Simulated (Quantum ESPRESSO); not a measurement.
```yaml
crystal:
  lattice:
    - [5.21176, 0.00000, 0.00000]
    - [0.00000, 5.21176, 0.00000]
    - [0.00000, 0.00000, 5.36969]
  atoms:
    - { symbol: Cs, position: [0.00000, 0.00000, 0.00000] }
    - { symbol: Cd, position: [0.50000, 0.50000, 0.50000] }
    - { symbol: Cl, position: [0.00000, 0.50000, 0.50000] }
    - { symbol: Cl, position: [0.50000, 0.00000, 0.50000] }
    - { symbol: Cl, position: [0.50000, 0.50000, 0.00000] }
```
The cell was made here from a computed Materials Project entry: strained by +2 % along the cube axis and by -1 % across it, atoms relaxed (PBE without dispersion, pw.x of a modified build of Quantum ESPRESSO, symmetry kept). The parent is CsCdCl3 in Pm-3m; whether this form has been observed was not checked. Stability against distortions was not tested.

A lattice sum over point charges, one formal value an element (Cs +1, Cd +2, Cl -1), with no Sternheimer factor, costs far less than a self-consistent run. Taken along the main axis of each site's self-consistent tensor, it gives:

```
site              V along that axis, point charges (a.u.)
----------------  ---------------------------------------
Cs (atom 1)                                         0.000
Cd (atom 2)                                         0.003
Cl1 (atoms 3, 4)                                    0.046
Cl2 (atom 5)                                        0.039
```

Problem. How do the values of the PAW reconstruction of the field gradient on a scalar-relativistic PBE ground state (Quantum ESPRESSO, JTH datasets) compare?

Solution. 
```csv
site,"Vzz, PAW (a.u.)",PAW over point charges
Cs,0.041,–
Cd,0.230,–
Cl1,1.471,32
Cl2,1.342,34
```
  Cores are frozen. Against all-electron runs on small test molecules, this scheme's |Vzz| missed by −3 to −9 % on Cl. Cs, Cd had no test against all-electron runs. Spin–orbit coupling is left out, a limit on Cs.
